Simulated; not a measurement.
In₂OS₂:
```yaml
crystal:
  lattice:
    - [3.65572, 0.00000, 0.00000]
    - [-1.82786, 3.16595, 0.00000]
    - [0.00000, 0.00000, 38.00000]
  atoms:
    - { symbol: S, position: [0.33333, 0.66667, 0.42163] }
    - { symbol: In, position: [0.66667, 0.33333, 0.45506] }
    - { symbol: S, position: [0.66667, 0.33333, 0.51723] }
    - { symbol: In, position: [0.00000, 0.00000, 0.56149] }
    - { symbol: O, position: [0.33333, 0.66667, 0.57837] }
```
Free-standing layer in the xy plane with vacuum along z and no interaction between images.

Relaxed with r²SCAN+D4. Special points in fractions of this cell's reciprocal vectors: Γ (0.000, 0.000, 0.000); M (0.500, 0.000, 0.000); K (0.333, 0.333, 0.000).

**Question.** List the band energies nearest the valence-band maximum at these points for r²SCAN+D4 with spin–orbit coupling in a plane-wave PAW code.

**Answer.** In eV from the valence-band maximum; about four levels below and three above (degenerate sets whole), none deeper than 8.9 eV; points with the same levels are listed once.

| k | below | above |
|---|---|---|
| Γ | -0.07 -0.07 0.00 0.00 | 0.98 0.98 2.85 2.85 |
| M | -1.09 -1.09 -0.37 -0.37 | 2.63 2.63 2.84 2.84 |
| K | -1.88 -1.88 -0.81 -0.79 | 3.02 3.11 3.62 |

Space group P3m1 (polar In2Se3 (zinc-blende-like, planes S-In-S-In-O)-type). The layer was typed in or built on a layer type; whether it exists free-standing was not checked. The cell was relaxed with r²SCAN+D4 under the symmetry of its start; its stability against distortions is not shown here.

Potentials: the later of the program's two PAW sets.
